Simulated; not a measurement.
# LiGeN: a bulk modulus from differences

The structure comes from a generated guess, relaxed at this level; another structure or a mixture of phases may lie lower.

All numbers below come from DFT PBE, scalar-relativistic, plane waves, PAW. Settings of the last relaxation (3-atom cell): 420 eV, 12×12×6 k points, Gaussian smearing of 0.02 eV, no spin polarisation.

```xyz
3
Lattice="3.0127 0.0000 0.0000 -1.5063 2.6091 0.0000 0.0000 0.0000 4.7335" Properties=species:S:1:pos:R:3 pbc="T T T"
Li    1.5063    0.8697    1.2130
Ge    0.0000    0.0000    3.6770
N     0.0000    1.7394    4.6828
```

The cell was set to several volumes, with shape and atoms relaxed at each where symmetry leaves them free. Pressure is positive in compression, and energies count from the lowest row.

```
row  V (Å³/atom)  P (GPa)  ΔE (meV/atom)  gap on mesh (eV)
  1       10.914    11.20           46.3              1.01
  2       11.286     7.67           24.5              1.08
  3       11.658        ?              ?                 ?
  4       12.030     2.15            2.5              1.22
  5       12.402     0.02            0.0              1.28
  6       12.774    -1.73            2.1              1.33
  7       13.146    -3.18            7.8              1.39
  8       13.642    -4.61           20.0              1.46
```

Question: Find B = −V·ΔP/ΔV from rows 4 and 6 and from rows 1 and 2, and from the two its slope B′ and its value B0 at zero pressure.

Answer: Rows 4 and 6 give −(12.030 + 12.774)/2 × (-1.73 − (2.15))/(12.774 − 12.030) = 64.7 GPa at a mean pressure of 0.21 GPa. Rows 1 and 2 give −(10.914 + 11.286)/2 × (7.67 − (11.20))/(11.286 − 10.914) = 105.3 GPa at a mean pressure of 9.43 GPa. So B′ = (105.3 − 64.7)/(9.43 − (0.21)) = 4.40 and B0 = 64.7 − 4.40 × (0.21) = 63.8 GPa. A third-order Birch–Murnaghan fit to all the energies gives B0 = 63.3 GPa and B′ = 5.1.

Question: Estimate the pressure and energy of row 3.

Answer: From row 5, V0 = 12.402 × (1 + (0.02)/63.8) = 12.406 Å³/atom. Murnaghan's form P = (B0/B′)·[(V0/V)^B′ − 1] gives (63.8/4.40) × [(12.406/11.658)^4.40 − 1] = 4.56 GPa; the computed pressure is 4.68 GPa, so the estimate is off by -0.12 GPa. The work of compression from row 4, with the mean of the two pressures, gives ΔE = 2.5 + (4.56 + 2.15)/2 × (12.030 − 11.658)/160.2 × 1000 = 10.3 meV/atom (1 eV/Å³ = 160.2 GPa); the computed value is 10.3 meV/atom.

Question: Fit the gap against pressure through the other rows and estimate it at the computed pressure of row 3.

Answer: Over the 7 rows the mean pressure is 1.6457 GPa and the mean gap is 1.253 eV. The sums of products of deviations are S_xx = 204.3 and S_xy = -5.64, so the slope is -5.64/204.3 = -0.02761 (r = -0.99, rms misfit 0.02 eV). At 4.68 GPa the line gives 1.253 + (-0.02761) × (4.68 − 1.6457) = 1.17 eV. The computed value is 1.15 eV, so the line is off by +0.02 eV, no more than the largest miss among the fitted rows (0.03 eV).

Kohn–Sham gaps at this level usually fall short of measured ones. All volumes keep the k mesh of the relaxed cell. A later test with randomly moved atoms came back to the same energy, though modes that don't fit the test's cell weren't probed.

Cost: 9 of the runs behind this (inputs of 3 atoms; 1 unconverged or failed) lasted 18 to 52 s of wall time each (median 29 s), on one thread of Intel Xeon Platinum 8259CL (Skylake/Cascade Lake). Of these: PBE cell relaxation, 18 s; PBE fixed-volume relaxation (7 runs), 24 to 37 s each. Launch command: `dft run input.yaml --threads 1 --pin off --max-ram 2560MiB --backend cpu --events-out ev --progress --plain --runs-dir out`. This isn't a like-for-like benchmark. The hosts were shared with other jobs. The program was a development build.
